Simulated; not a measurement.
SrAg2Ge2:
```cif
data_Ag4Ge4Sr2
_chemical_formula_sum 'Ge4 Ag4 Sr2'
_space_group_name_H-M_alt 'I4/mmm'
_space_group_IT_number 139
_space_group_name_Hall '-I 4 2'
_cell_length_a 4.41683
_cell_length_b 4.41683
_cell_length_c 10.68134
_cell_angle_alpha 90.000
_cell_angle_beta 90.000
_cell_angle_gamma 90.000
loop_
_atom_site_label
_atom_site_type_symbol
_atom_site_symmetry_multiplicity
_atom_site_Wyckoff_symbol
_atom_site_fract_x
_atom_site_fract_y
_atom_site_fract_z
_atom_site_occupancy
Ge1 Ge 4 e 0.00000 0.00000 0.38479 1
Ag1 Ag 4 d 0.00000 0.50000 0.25000 1
Sr1 Sr 2 a 0.00000 0.00000 0.00000 1
```
(The calculation used a cell of 5 atoms; values per cell refer to that cell.)

Relaxed at zero pressure with plane-wave PAW PBEsol.

Problem. The volume is lowered by 6 % and shape and atoms relax at that volume. What pressure results, and how do the axes share the change?

Solution. 5.2 GPa; a -2.4 %, b -2.4 %, c -1.2 %; the energy rises by 19 meV/atom.

Problem. Give the new structure.

Solution. 
Space group I4/mmm (No. 139); a = b = 4.309 Å, c = 10.548 Å, α = β = γ = 90.00°

| atom | site | symmetry | x | y | z |
|---|---|---|---|---|---|
| Ge | 4e | 4mm | 0.0000 | 0.0000 | 0.3861 |
| Ag | 4d | -4m2 | 0.0000 | 0.5000 | 0.2500 |
| Sr | 2a | 4/mmm | 0.0000 | 0.0000 | 0.0000 |

The phase is kept; no other phase was compared at this pressure.

The workflow started from an entry of the Crystallography Open Database (COD). Its standing as an ambient phase is unchecked. The cell was relaxed with PBEsol under the symmetry of its start; whether a distortion lowers the energy is not shown. No spin polarisation was allowed.

Potentials: the later of the program's two PAW sets.
